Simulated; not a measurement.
ZnS:
Space group P6₃mc (No. 186); a = b = 3.806 Å, c = 6.245 Å, α = β = 90.00°, γ = 120.00°

```json
[
 {"atom": "Zn", "site": "2b", "symmetry": "3m.", "x": "0.3333", "y": "0.6667", "z": "0.4997"},
 {"atom": "S", "site": "2b", "symmetry": "3m.", "x": "0.3333", "y": "0.6667", "z": "0.1255"}
]
```

Relaxed at zero pressure with the unnamed program at the r²SCAN level (PAW).

**Question.** The volume is raised by 6 % and shape and atoms relax at that volume. What pressure results, and how do the axes share the change?

**Answer.** -4.0 GPa; a 2.0 %, b 2.0 %, c 1.9 %; the energy rises by 15 meV/atom.

**Question.** The gap sampled on the k-mesh is 2.78 eV before. And after?

**Answer.** 2.51 eV.

**Question.** Give the new structure.

**Answer.** 
Space group P6₃mc (No. 186); a = 3.883 Å, b = 3.883 Å, c = 6.361 Å, α = 90.00°, β = 90.00°, γ = 120.00°

| atom | site | symmetry | x | y | z |
|---|---|---|---|---|---|
| Zn | 2b | 3m. | 0.3333 | 0.6667 | 0.4999 |
| S | 2b | 3m. | 0.3333 | 0.6667 | 0.1253 |

The phase is kept; no other phase was compared at this pressure.

Space group P6_3mc (wurtzite). The cell was relaxed with r²SCAN under the symmetry of its start.

Potentials: the later of the program's two PAW sets.
